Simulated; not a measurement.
WN in space group P-6m2 (No. 187; N on 1a, W on 1d) at seven volumes, DFT-PBE with PAW potentials, shape and atoms relaxed at each. One row is withheld.

| V (Å³/atom) | P (GPa) |
|---|---|
| 9.404 | ? |
| 9.714 | 26.54 |
| 10.024 | 12.18 |
| 10.334 | 0.00 |
| 10.644 | -10.32 |
| 10.954 | -19.07 |
| 11.264 | -26.48 |

Fit the shown pressures and predict the withheld one.

P = (3/2)B₀(x^(7/2) − x^(5/2))[1 + (3/4)(B′ − 4)(x − 1)] with x = (V₀/V)^(2/3). Least squares on the six rows gives V₀ = 10.334 Å³/atom, B₀ = 373 GPa, B′ = 4.51. At V = 9.404, x = 1.0649 and P = 43.54 GPa. The run itself gave 43.44 GPa.

The workflow started from an entry of the Crystallography Open Database (COD), which files this formula under 2 space groups. Whether it is the stable phase at ambient conditions was not checked. Symmetry was held in the PBE relaxation; its stability against distortions is not shown here. No spin polarisation was allowed. Spin–orbit coupling is left out wherever it is not named.

Potentials: the later of the program's two PAW sets.
